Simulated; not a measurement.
# Order or clustering in the alloy of GaAs and GaSb, share of GaSb 0.625

Calculated with an electronic-structure code (density functional theory, PAW, plane waves); no spin–orbit coupling unless a column names it. Zincblende supercells of 64 atoms, Ga32Sb20As12, each with another arrangement on the 32 mixed sites. Volume and atoms (shape held) were relaxed with PBEsol at the single k point (¼, ¼, ¼) without its symmetry partners. A random alloy has 0.469 of its neighbour pairs on the mixed sites unlike.

| cell | made as | unlike share, first neighbours | second neighbours |
| --- | --- | --- | --- |
| A | random | 0.479 | 0.375 |
| B | unlike neighbours preferred | 0.583 | 0.333 |
| C | quasirandom | 0.469 | 0.500 |
| D | clustered | 0.354 | 0.417 |

Q: Which arrangement is likely lowest, and does the alloy prefer like or unlike neighbours?

A: PBEsol: B.

```csv
cell,PBEsol (meV per atom above the lowest),volume per atom (Å³)
A,6.3,26.25
B,0.0,26.19
C,1.8,26.23
D,6.9,26.26
```

By PBEsol the spread is 0.44 eV for the cell, 37 meV per atom of the rarer kind; kT is 26 meV at 300 K and 86 meV at 1000 K. No preference is resolved: the energy doesn't follow the share of unlike first neighbours alone.

One sample of each arrangement in one small cell. Such cells bear on short-range order within one coherent crystal, not on whether the alloy separates into two; ordered cells could also gain by a change of shape or angles that was held.

Timing: 4 timed runs behind this (inputs of 64 atoms) took 14 to 23 s of wall time each, on one NVIDIA H100 GPU, with 4 threads of AMD EPYC 7R13. Launch command of the longest: `dft run in.yaml --threads 4 --pin off --max-ram 61750MiB --runs-dir r --events-out ev --progress --plain --backend cuda --devices 0, --max-vram 37GiB`. The hosts were shared with other jobs. The program was a development build.
